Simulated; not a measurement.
Input:

Input:
```yaml
crystal:
  lattice:
    - [4.2553, 0.0, 0.0]
    - [0.0, 4.2553, 0.0]
    - [0.0, 0.0, 4.2553]
  atoms:
    - { symbol: Al, position: [0.0, 0.0, 0.0] }
    - { symbol: Ru, position: [0.0, 0.5, 0.5] }
    - { symbol: Ru, position: [0.5, 0.0, 0.5] }
    - { symbol: Ru, position: [0.5, 0.5, 0.0] }
    - { symbol: B, position: [0.5, 0.5, 0.5] }
kpoints:
  mp_grid: { grid: [6, 6, 6] }
basis: { xc_grid: 2 }
hamiltonian:
  xc: pbe
  pseudopotentials: { kind: paw }
scf:
  occupations: { method: gaussian, width: 0.05 }
relax:
  f_tol: 0.02
  max_steps: 150
  cell: {}
output: { eigenvalues: true }
```

Output (shortened):

```
Pseudopotential: Al, paw, valence charge 3
Pseudopotential: Ru, paw, valence charge 16
Pseudopotential: B, paw, valence charge 3
Functional definition: PBE
Crystal: 5 atoms, lattice volume = 77.053 Å³
Basis set: ecut = 420 eV, 1503 PW (Γ), exchange–correlation on 60×60×60 points (8 copies of the dense FFT grid, shifted against one another)
Bands: 33, of which v1, the nominal top of the filled ones, is band 27 counted from 1 (26 counted from 0)
Symmetry: 48 space group operations
Space group: Pm-3m (ITA 221), of the structure as read, at distance tolerance 4.3e-5 Å
k-points: 20 of 216
SCF iter   1: F=—  HF=-18329.094816 eV  |F-HF|=—  |Δ(HF+E_count)|=         —  Δρ=6.20e-3  dr2=8.41e-3  ethr=1.77e-3  ⟨swp⟩=5.3  Hψ=2299  notcnv=0
preconditioner: auto → Resta (q_TF=auto, 2.571 Å⁻¹)
SCF iter   2: F=—  HF=-18329.096756 eV  |F-HF|=—  |Δ(HF+E_count)|=   1.94e-3  Δρ=2.76e-3  dr2=1.89e-3  ethr=1.56e-5  ⟨swp⟩=2.1  Hψ=1249  notcnv=0
preconditioner: auto → Kerker (q_TF=auto, 2.571 Å⁻¹)
SCF iter   3: F=—  HF=-18329.096919 eV  |F-HF|=—  |Δ(HF+E_count)|=   1.64e-4  Δρ=4.65e-4  dr2=1.03e-4  ethr=3.50e-6  ⟨swp⟩=2.2  Hψ=1121  notcnv=0
SCF iter   4: F=—  HF=-18329.096933 eV  |F-HF|=—  |Δ(HF+E_count)|=   1.36e-5  Δρ=1.17e-4  dr2=1.39e-5  ethr=1.90e-7  ⟨swp⟩=2.6  Hψ=1014  notcnv=0
SCF iter   5: F=—  HF=-18329.097104 eV  |F-HF|=—  |Δ(HF+E_count)|=   1.72e-4  Δρ=3.25e-5  dr2=1.21e-6  ethr=2.58e-8  ⟨swp⟩=2.0  Hψ=778  notcnv=0
SCF iter   6: F=-18329.097104 eV  HF=-18329.097104 eV  |F-HF|=1.32e-8  |Δ(HF+E_count)|=   3.41e-7  Δρ=9.29e-6  dr2=5.50e-8  ethr=1.85e-10  ⟨swp⟩=6.1  Hψ=3003  notcnv=0
SCF 1 converged in 6 iterations: F = -18329.097104 eV  dr2 = 5.50e-8
relax step   1: F+E_penalty+E_count = -18329.09710391 eV  Δ(F+E_penalty+E_count) = +0.000e0 eV  max|allowed force component| = 0.0 eV/Å  Δτ_max = 0.0000 Å  P = -23.747 GPa  Ω = 77.053 Å³  (6 SCF iters, dr2 threshold 1.00e-7 eV, accepted)
Crystal: 5 atoms, lattice volume = 66.325 Å³
Basis set: ecut = 420 eV, 1309 PW (Γ), exchange–correlation on 60×60×60 points (8 copies of the dense FFT grid, shifted against one another)
iter 1 solved again at ethr=1.26e-3 eV; its pass at ethr=3.10e-3 eV (dr2=6.79e-1 eV) is discarded
SCF iter   1: F=—  HF=-18330.176388 eV  |F-HF|=—  |Δ(HF+E_count)|=         —  Δρ=2.64e-2  dr2=6.79e-1  ethr=1.26e-3  ⟨swp⟩=1.0  Hψ=3575  notcnv=0
preconditioner: auto → Kerker (q_TF=auto, 2.636 Å⁻¹)
SCF iter   2: F=—  HF=-18330.046314 eV  |F-HF|=—  |Δ(HF+E_count)|=   1.30e-1  Δρ=1.31e-2  dr2=1.72e-1  ethr=1.26e-3  ⟨swp⟩=2.0  Hψ=1041  notcnv=0
preconditioner: auto → Resta (q_TF=auto, 2.636 Å⁻¹)
SCF iter   3: F=—  HF=-18330.003102 eV  |F-HF|=—  |Δ(HF+E_count)|=   4.32e-2  Δρ=1.72e-3  dr2=2.16e-3  ethr=3.19e-4  ⟨swp⟩=2.0  Hψ=1110  notcnv=0  defer=8
SCF iter   4: F=—  HF=-18330.002706 eV  |F-HF|=—  |Δ(HF+E_count)|=   3.96e-4  Δρ=2.16e-4  dr2=1.39e-5  ethr=3.99e-6  ⟨swp⟩=2.2  Hψ=1004  notcnv=0  defer=8
SCF iter   5: F=—  HF=-18330.002698 eV  |F-HF|=—  |Δ(HF+E_count)|=   8.38e-6  Δρ=4.12e-5  dr2=6.98e-7  ethr=2.58e-8  ⟨swp⟩=2.4  Hψ=1185  notcnv=0  defer=8
SCF iter   6: F=-18330.002698 eV  HF=-18330.002698 eV  |F-HF|=7.97e-9  |Δ(HF+E_count)|=   6.83e-8  Δρ=9.02e-6  dr2=3.84e-8  ethr=9.26e-10  ⟨swp⟩=7.3  Hψ=2592  notcnv=0
SCF 2 converged in 6 iterations: F = -18330.002698 eV  dr2 = 3.84e-8
relax step   2: F+E_penalty+E_count = -18330.00269780 eV  Δ(F+E_penalty+E_count) = -9.056e-1 eV  max|allowed force component| = 0.0 eV/Å  Δτ_max = 0.0000 Å  P = +0.522 GPa  Ω = 66.325 Å³  energy of the carried Pulay correction = +5.829e-3 eV  (6 SCF iters, …
Crystal: 5 atoms, lattice volume = 66.524 Å³
iter 1 solved again at ethr=6.60e-7 eV; its pass at ethr=3.10e-3 eV (dr2=3.57e-4 eV) is discarded
SCF iter   1: F=—  HF=-18330.002894 eV  |F-HF|=—  |Δ(HF+E_count)|=         —  Δρ=5.79e-4  dr2=3.36e-4  ethr=6.60e-7  ⟨swp⟩=2.1  Hψ=2582  notcnv=0
preconditioner: auto → Resta (q_TF=auto, 2.635 Å⁻¹)
SCF iter   2: F=—  HF=-18330.002827 eV  |F-HF|=—  |Δ(HF+E_count)|=   6.75e-5  Δρ=2.81e-4  dr2=8.01e-5  ethr=6.23e-7  ⟨swp⟩=1.8  Hψ=705  notcnv=0
SCF iter   3: F=—  HF=-18330.002807 eV  |F-HF|=—  |Δ(HF+E_count)|=   1.97e-5  Δρ=3.60e-5  dr2=8.84e-7  ethr=1.48e-7  ⟨swp⟩=2.0  Hψ=850  notcnv=0
iter 4 did not close the SCF: its close was put off for the readings that it lacked (scf_convergence_deferred on its scf_iter line)
SCF iter   4: F=-18330.002807 eV  HF=-18330.002807 eV  |F-HF|=1.61e-9  |Δ(HF+E_count)|=   1.37e-7  Δρ=4.36e-6  dr2=4.64e-9  ethr=1.64e-9  ⟨swp⟩=2.0  Hψ=940  notcnv=0
iter 5 did not close the SCF: its close was put off for the readings that it lacked (scf_convergence_deferred on its scf_iter line)
SCF iter   5: F=-18330.002807 eV  HF=-18330.002807 eV  |F-HF|=2.51e-10  |Δ(HF+E_count)|=   4.29e-9  Δρ=8.70e-7  dr2=5.01e-10  ethr=8.59e-12  ⟨swp⟩=2.4  Hψ=1228  notcnv=0
SCF iter   6: F=-18330.002807 eV  HF=-18330.002807 eV  |F-HF|=1.09e-11  |Δ(HF+E_count)|=  4.73e-11  Δρ=1.49e-7  dr2=1.56e-11  ethr=1.00e-12  ⟨swp⟩=1.1  Hψ=1675  notcnv=0
SCF 3 converged in 6 iterations: F = -18330.002807 eV  dr2 = 1.56e-11
relax step   3: F+E_penalty+E_count = -18330.00280689 eV  Δ(F+E_penalty+E_count) = -1.091e-4 eV  max|allowed force component| = 0.0 eV/Å  Δτ_max = 0.0000 Å  P = -0.157 GPa  Ω = 66.524 Å³  energy of the carried Pulay correction = +5.713e-3 eV  (6 SCF iters, …
Crystal: 5 atoms, lattice volume = 66.477 Å³
iter 1 solved again at ethr=3.47e-8 eV; its pass at ethr=3.10e-3 eV (dr2=1.87e-5 eV) is discarded
SCF iter   1: F=—  HF=-18330.002867 eV  |F-HF|=—  |Δ(HF+E_count)|=         —  Δρ=1.32e-4  dr2=1.75e-5  ethr=3.47e-8  ⟨swp⟩=2.0  Hψ=2584  notcnv=0
preconditioner: auto → Resta (q_TF=auto, 2.635 Å⁻¹)
SCF iter   2: F=—  HF=-18330.002858 eV  |F-HF|=—  |Δ(HF+E_count)|=   9.66e-6  Δρ=6.46e-5  dr2=4.24e-6  ethr=3.25e-8  ⟨swp⟩=1.8  Hψ=712  notcnv=0
iter 3 did not close the SCF: its close was put off for the readings that it lacked (scf_convergence_deferred on its scf_iter line)
SCF iter   3: F=-18330.002857 eV  HF=-18330.002857 eV  |F-HF|=2.16e-8  |Δ(HF+E_count)|=   1.05e-6  Δρ=7.85e-6  dr2=3.75e-8  ethr=7.85e-9  ⟨swp⟩=2.0  Hψ=858  notcnv=0
iter 4 did not close the SCF: its close was put off for the readings that it lacked (scf_convergence_deferred on its scf_iter line)
SCF iter   4: F=-18330.002857 eV  HF=-18330.002857 eV  |F-HF|=1.06e-10  |Δ(HF+E_count)|=   4.99e-9  Δρ=1.01e-6  dr2=2.47e-10  ethr=6.94e-11  ⟨swp⟩=2.0  Hψ=948  notcnv=0
iter 5 did not close the SCF: its close was put off for the readings that it lacked (scf_convergence_deferred on its scf_iter line)
SCF iter   5: F=-18330.002857 eV  HF=-18330.002857 eV  |F-HF|=1.09e-11  |Δ(HF+E_count)|=  1.67e-10  Δρ=2.01e-7  dr2=1.86e-11  ethr=1.00e-12  ⟨swp⟩=2.5  Hψ=1132  notcnv=0
SCF iter   6: F=-18330.002857 eV  HF=-18330.002857 eV  |F-HF|=7.28e-12  |Δ(HF+E_count)|=  3.64e-12  Δρ=4.55e-8  dr2=1.11e-12  ethr=1.00e-12  ⟨swp⟩=1.1  Hψ=1402  notcnv=0
SCF 4 converged in 6 iterations: F = -18330.002857 eV  dr2 = 1.11e-12
relax step   4: F+E_penalty+E_count = -18330.00285655 eV  Δ(F+E_penalty+E_count) = -4.966e-5 eV  max|allowed force component| = 0.0 eV/Å  Δτ_max = 0.0000 Å  P = -0.001 GPa  Ω = 66.477 Å³  energy of the carried Pulay correction = +5.740e-3 eV  (6 SCF iters, …
Crystal: 5 atoms, lattice volume = 66.477 Å³
iter 1 solved again at ethr=2.11e-7 eV; its pass at ethr=3.10e-3 eV (dr2=1.14e-4 eV) is discarded
SCF iter   1: F=—  HF=-18329.996883 eV  |F-HF|=—  |Δ(HF+E_count)|=         —  Δρ=4.56e-4  dr2=2.18e-5  ethr=2.11e-7  ⟨swp⟩=3.0  Hψ=3951  notcnv=0
preconditioner: auto → Resta (q_TF=auto, 2.635 Å⁻¹)
SCF iter   2: F=—  HF=-18329.996885 eV  |F-HF|=—  |Δ(HF+E_count)|=   2.58e-6  Δρ=2.35e-4  dr2=5.07e-6  ethr=4.04e-8  ⟨swp⟩=2.0  Hψ=1201  notcnv=0
SCF iter   3: F=—  HF=-18329.996890 eV  |F-HF|=—  |Δ(HF+E_count)|=   4.26e-6  Δρ=2.16e-5  dr2=5.29e-8  ethr=9.39e-9  ⟨swp⟩=2.5  Hψ=1199  notcnv=0
SCF iter   4: F=—  HF=-18329.996890 eV  |F-HF|=—  |Δ(HF+E_count)|=   6.04e-8  Δρ=1.73e-6  dr2=1.13e-9  ethr=9.79e-11  ⟨swp⟩=2.0  Hψ=951  notcnv=0
SCF iter   5: F=—  HF=-18329.996890 eV  |F-HF|=—  |Δ(HF+E_count)|=  9.82e-11  Δρ=2.45e-7  dr2=5.51e-11  ethr=2.09e-12  ⟨swp⟩=2.4  Hψ=997  notcnv=0
SCF iter   6: F=-18329.996890 eV  HF=-18329.996890 eV  |F-HF|=3.64e-12  |Δ(HF+E_count)|=  1.82e-11  Δρ=6.43e-8  dr2=3.93e-12  ethr=1.00e-12  ⟨swp⟩=4.0  Hψ=2011  notcnv=0
SCF 5 converged in 6 iterations: F = -18329.996890 eV  dr2 = 3.93e-12
relax step   5: F+E_penalty+E_count = -18329.99688960 eV  Δ(F+E_penalty+E_count) = +5.967e-3 eV  max|allowed force component| = 0.0 eV/Å  Δτ_max = 0.0000 Å  P = -0.001 GPa  Ω = 66.477 Å³  stress off target by 1.18e-3 GPa  SCF on the basis re-selected at this …
basis re-selected at this cell: Δ(F+E_penalty+E_count) = +5.967e-3 eV, ΔP =  0.000 GPa vs the last step
the relaxation is at rest under the 48 symmetry operations that the run kept from its start: a minimum is not shown …
SCF converged after 6 iterations
Free energy (F): -18329.996890 eV
Harris-Foulkes:  -18329.996890 eV  (|F-HF|=3.64e-12)
Internal energy: -18329.988225 eV  (E = F + TS)
E sigma→0 (E₀):  -18329.992557 eV
Entropy (-TS):   -0.008665 eV (-1.733 meV/atom)
Fermi energy:    16.688723 eV
--- Per-component energies (eV) ---
  E_band       = -389.778610
  E_kinetic    = 1617.731983
  E_local      = -5400.319672  (includes V_loc(G=0)·N_el)
  E_nonlocal   = 1054.294504
  E_hartree    = 1898.213500
  E_xc         = -643.726032
  E_vxc        = -785.011877  (∫ρ·V_xc dr)
  E_paw        = -10929.381866  (= ΣΔE_a)
  E_vpaw       = -672.900123  (= ΣTr[D̂ρ^β])
  E_aug_tail   = -0.000516  (compensation charges beyond the density's cutoff)
  E_ewald      = -5926.800126
  E_smearing   = -0.008665  (= −TS)
  E_closure    =  0.000000  (closes the sum)
  Σ components = -18329.996890   (vs F -18329.996890, Δ=0.00e0)
  [band-id]    e_kinetic+e_local+e_nonlocal+2·e_hartree+e_vxc+e_vpaw+e_augmentation_tail = -389.778702   (vs E_band -389.778610, Δ=-9.13e-5)
--- Forces (eV/Å), atoms counted from 1 ---
  atom   1  Al     0.00000000     0.00000000     0.00000000
  atom   2  Ru     0.00000000     0.00000000     0.00000000
  atom   3  Ru     0.00000000     0.00000000     0.00000000
  atom   4  Ru     0.00000000     0.00000000     0.00000000
  atom   5  B      0.00000000     0.00000000     0.00000000
  max |Σ_I F_I| component: 0.0 eV/Å
--- Stress (GPa, compression-positive) ---
       -0.001181       0.000000       0.000000
        0.000000      -0.001181       0.000000
        0.000000       0.000000      -0.001181
  P = ⅓ Tr σ = -0.0012 GPa (-0.012 kbar)
--- Band table (eV; the first three rows and the last of 20) ---
  k-point 0: bands = ["-55.6813", "-55.5989", "-55.5989", "-25.9856", "-25.9856", "-25.9856", "-25.5176", "-25.5176", "-25.5176", "-25.4816", "-25.4816", "-25.4816", "6.2018", "9.3180", "12.5363", "12.5363", "12.5363", "13.0841", "13.0841", "15.8880", …
  k-point 1: bands = ["-55.6765", "-55.6038", "-55.5989", "-25.9751", "-25.9751", "-25.9654", "-25.5225", "-25.5225", "-25.5189", "-25.5037", "-25.4878", "-25.4878", "6.4536", "9.5454", "12.6174", "12.6296", "12.6296", "12.9511", "13.3375", "14.4512", …
  k-point 2: bands = ["-55.6640", "-55.6165", "-55.5988", "-25.9524", "-25.9524", "-25.9180", "-25.5551", "-25.5385", "-25.5385", "-25.5214", "-25.4954", "-25.4954", "7.0994", "10.1103", "12.2220", "12.8018", "12.9190", "12.9190", "12.9680", "13.9921", …
  k-point 19: bands = ["-55.6264", "-55.6264", "-55.6264", "-26.2588", "-25.7151", "-25.7151", "-25.7151", "-25.6963", "-25.6963", "-25.3892", "-25.3892", "-25.3892", "10.0785", "10.0785", "10.0785", "10.6023", "11.4220", "14.7024", "14.7024", "14.7024", …
--- Relaxed structure (4 steps of the walk, 4 accepted, 1 SCFs on fresh bases) ---
  F+E_penalty+E_count = -18329.99688960 eV   max|allowed force component| = 0.0 eV/Å   (the final SCF, on the basis selected at the relaxed cell)
  cell:  # Å, volume = 66.4774 Å³
    - [4.0509612561997566, 0.0, 0.0]
    - [0.0, 4.0509612561997566, 0.0]
    - [0.0, 0.0, 4.0509612561997566]
  atoms:
    - { symbol: Al, position: [0.0, 0.0, 0.0] }
    - { symbol: Ru, position: [0.0, 0.49999999999999994, 0.49999999999999994] }
    - { symbol: Ru, position: [0.49999999999999994, 0.0, 0.49999999999999994] }
    - { symbol: Ru, position: [0.49999999999999994, 0.49999999999999994, 0.0] }
    - { symbol: B, position: [0.49999999999999994, 0.49999999999999994, 0.49999999999999994] }
```

Cost: about 14 core-seconds (a rough figure) on shared cores.

The start of the workflow was typed in or built on a structure type; neither database checked (COD, Materials Project) lists it. Whether it is the stable phase at ambient conditions was not checked. The PBE relaxation kept the symmetry of its start; whether a distortion lowers the energy is not shown. The run is not spin-polarised. Scalar-relativistic: spin–orbit coupling is off unless named, which matters more the heavier the elements.

Potentials: the later of the program's two PAW sets.

The program is a plane-wave DFT code.
